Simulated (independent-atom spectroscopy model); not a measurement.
## Pr₃In₅: calculated X-ray and electron spectroscopy data

Density 7.304 g/cm³ (from a DFT-relaxed cell); formula mass 997 g/mol; mass fractions Pr 42.4 %, In 57.6 %.

**Photoelectron survey.** Simulated survey. Each area is atoms × Dirac-Hartree-Slater cross section × dipole angular factor (unpolarised light) × TPP-2M mean free path, with flat transmission and tabulated elemental binding energies, so there are no chemical shifts. The TPP-2M gap parameter is set to 0, which shortens the paths if the solid is an insulator. At this photon energy non-dipole terms are ignored and TPP-2M is extrapolated. Listed are full shells bound by more than 14 eV, with kinetic energy above 150 eV and area above 1 % of the strongest (a doublet is listed only if both partners pass the cuts on binding and kinetic energy, and then whole if its stronger partner passes 1 %); Auger lines and the 2s levels of N, O and F are left out, and shallow levels are bands in real solids.

Conditions: photon energy 9251.7 eV, 54.7° between source and analyser.

| binding energy (eV) | assignment | relative intensity |
| --- | --- | --- |
| 22.3 | Pr 5p | 1.5 |
| 73.5 | In 4p | 6.6 |
| 115.1 | Pr 4d | 3.7 |
| 122.9 | In 4s | 4.1 |
| 217.6 | Pr 4p3/2 | 6.6 |
| 236.3 | Pr 4p1/2 | 3.9 |
| 304.5 | Pr 4s | 4.8 |
| 443.9 | In 3d5/2 | 4.9 |
| 451.4 | In 3d3/2 | 3.6 |
| 665.3 | In 3p3/2 | 22.8 |
| 703.2 | In 3p1/2 | 13.1 |
| 827.2 | In 3s | 19.1 |
| 928.8 | Pr 3d5/2 | 10.3 |
| 948.3 | Pr 3d3/2 | 7.6 |
| 1242.0 | Pr 3p3/2 | 28.5 |
| 1337.0 | Pr 3p1/2 | 16.6 |
| 1511.0 | Pr 3s | 18.0 |
| 3730.0 | In 2p3/2 | 100.0 |
| 3938.0 | In 2p1/2 | 56.6 |
| 4238.0 | In 2s | 62.6 |
| 5964.0 | Pr 2p3/2 | 85.8 |
| 6440.0 | Pr 2p1/2 | 45.1 |
| 6835.0 | Pr 2s | 30.3 |

**Electron-excited X-ray lines.** Calculated thin-foil intensities (RBEB ionisation, xraylib yields and rates) for an ideal detector. Only a fixed set of main lines is modelled (Kα, Kβ; from Sc Lℓ, Lη, Lα, Lβ1-4,6,15, Lγ1-3; from Gd Mα and Mβ, which are rough), and Siegbahn partners within 80 eV are merged at their weighted mean. Lines under 0.5 % are left out.

Conditions: 60 keV beam, spectrum up to 40 keV.

```tsv
energy (keV)	assignment	relative intensity
2.905	In Lℓ	3.7
3.112	In Lη	1.1
3.286	In Lα1,2	100.0
3.487	In Lβ1	38.9
3.559	In Lβ3,4	10.0
3.608	In Lβ6	0.74
3.714	In Lβ2,15	11.0
3.922	In Lγ1	4.4
4.160	In Lγ2,3	1.9
4.453	Pr Lℓ	2.0
4.929	Pr Lη	0.61
5.031	Pr Lα1,2	51.4
5.489	Pr Lβ1	22.3
5.497	Pr Lβ4	3.3
5.593	Pr Lβ3	5.0
5.851	Pr Lβ2,15	8.4
6.327	Pr Lγ1	3.7
6.610	Pr Lγ2,3	2.0
24.002	In Kα2	4.7
24.210	In Kα1	8.8
27.263	In Kβ1,3	2.4
35.550	Pr Kα2	0.71
36.026	Pr Kα1	1.3
```

**X-ray optical constants.** Computed refractive index n = 1 − δ + iβ (Henke tables, independent atoms, no near-edge structure). The attenuation length counts photoabsorption alone, and no critical angle is given where β exceeds 0.3 δ.

```tsv
hν (eV)	δ	β	attenuation length (μm)	critical angle (°)
146	3.303e-02	1.364e-02	0.0495	–
183.3	1.738e-02	3.103e-03	0.173	10.7
277	6.121e-03	1.909e-03	0.187	–
524.9	1.537e-03	1.681e-03	0.112	–
676.8	1.249e-03	1.073e-03	0.136	–
4510.8	5.683e-05	1.198e-05	1.83	0.611
14800	5.834e-06	2.816e-07	23.7	0.196
17479.3	4.164e-06	1.508e-07	37.4	0.165
19400	3.368e-06	1.018e-07	50.0	0.149
21600	2.705e-06	6.788e-08	67.3	0.133
```

The total electron density is 1.86 per Å³.

**X-ray fluorescence.** Simulated primary fluorescence of a thick homogeneous sample (Sherman equation, xraylib cascade cross sections); no secondary enhancement or detector response. Only a fixed set of main lines is modelled (Kα, Kβ; from Sc Lℓ, Lη, Lα, Lβ1-4,6,15, Lγ1-3; from Gd Mα and Mβ, which are rough), and Siegbahn partners within 80 eV are merged at their weighted mean. Lines under 1 keV or 0.3 % are left out.

Conditions: 17.479 keV photons, incidence 90°, take-off 30° from the surface.

```csv
energy (keV),assignment,relative intensity,depth (μm)
2.905,In Lℓ,1.3,0.79
3.112,In Lη,0.50,0.94
3.286,"In Lα1,2",47.5,1.1
3.487,In Lβ1,22.4,1.2
3.559,"In Lβ3,4",12.3,1.3
3.608,In Lβ6,0.44,1.3
3.714,"In Lβ2,15",7.0,1.4
3.922,In Lγ1,1.8,0.87
4.160,"In Lγ2,3",1.4,0.80
4.453,Pr Lℓ,2.9,0.85
4.929,Pr Lη,1.5,1.1
5.031,"Pr Lα1,2",100.0,1.1
5.489,Pr Lβ1,73.3,1.4
5.497,Pr Lβ4,14.9,1.4
5.593,Pr Lβ3,23.5,1.5
5.660,Pr Lβ6,1.2,1.5
5.851,"Pr Lβ2,15",23.8,1.7
6.327,Pr Lγ1,12.8,1.5
6.610,"Pr Lγ2,3",8.9,1.4
```

The depth is the 1/e sampling depth of each line in this geometry.
